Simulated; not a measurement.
# Data sheet: KNdO$_{2}$ (DFT)

KNdO2:
```yaml
crystal:
  lattice:
    - [1.80263, 1.04075, 6.20111]
    - [-1.80263, 1.04075, 6.20111]
    - [0.00000, -2.08150, 6.20111]
  atoms:
    - { symbol: K, position: [0.00000, 0.00000, 0.00000] }
    - { symbol: Nd, position: [0.50000, 0.50000, 0.50000] }
    - { symbol: O, position: [0.76977, 0.76977, 0.76977] }
    - { symbol: O, position: [0.23023, 0.23023, 0.23023] }
```

Space group R-3m (No. 166); conventional cell a = 3.605 Å, b = 3.605 Å, c = 18.603 Å, α = 90.00°, β = 90.00°, γ = 120.00°.

Method: r²SCAN (plane waves, PAW). Geometry: relaxed at this level of theory. Other levels are named where they apply.

**Cell and energy**

```json
{
  "volume_per_atom": "17.45 Å³",
  "density": "5.12 g/cm³"
}
```

**Electronic structure**

```json
{
 "band_gap": "2.01 eV (smallest direct gap 2.03 eV)",
 "valence_band_maximum": "at F",
 "conduction_band_minimum": "off the standard path, at k = (0.146, 0.479, -0.188)"
}
```

**Magnetism**

```json
{
 "magnetic_order": "ferromagnetic",
 "net_moment": "0.75 μB per atom"
}
```

The workflow started from a Materials Project entry (that database holds measured and hypothetical structures alike); the Crystallography Open Database copy checked does not list it. Its standing as an ambient phase is unchecked. Symmetry was held in the r²SCAN relaxation; whether a distortion lowers the energy is not shown. The run started spin-polarised. Spin order of the final state: ferromagnetic, the only order run, not a proven ground state. The cell computed holds one magnetic atom, so no antiferromagnetic order was within reach. The 4f shell is in the valence, and the state reached may lie above the lowest one. Other orbital occupations within this spin state were not tried. No Hubbard U is applied. Scalar-relativistic: spin–orbit coupling is off unless named, which matters more the heavier the elements.

Potentials: the later of the program's two PAW sets.
